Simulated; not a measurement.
### Question
Each is relaxed and computed with an electronic-structure code at the LDA level (PAW). Which alone has a direct gap?
A. CeO2, fluorite
B. SrHfO3, P4mm (Sr on 1b, Hf on 1a, O on 2c, O on 1a)
C. HfO2, rutile
D. BaHfO3, cubic perovskite

### Answer
C, HfO2, rutile. HfO2: gap 3.88 eV (direct); SrHfO3: gap 3.72 eV (indirect); CeO2: gap 2.02 eV (indirect); BaHfO3: gap 3.57 eV (indirect). The 4f shell is treated as valence; it is formally empty in CeO2 and full in the hafnium compounds, so all four are closed-shell insulators. Not the usual ambient phase: HfO2, rutile. Standing as an ambient phase not checked: SrHfO3, P4mm (Sr on 1b, Hf on 1a, O on 2c, O on 1a). Unstable at this level: SrHfO3, P4mm (Sr on 1b, Hf on 1a, O on 2c, O on 1a). All cells were relaxed under the symmetry of their starts (and spin orders); stability against distortions was not tested throughout. Rows with no word on spin ran without spin polarisation. No Hubbard U is applied. Scalar-relativistic: spin–orbit coupling is off unless named, which matters more the heavier the elements.

Potentials: the later of the program's two PAW sets.
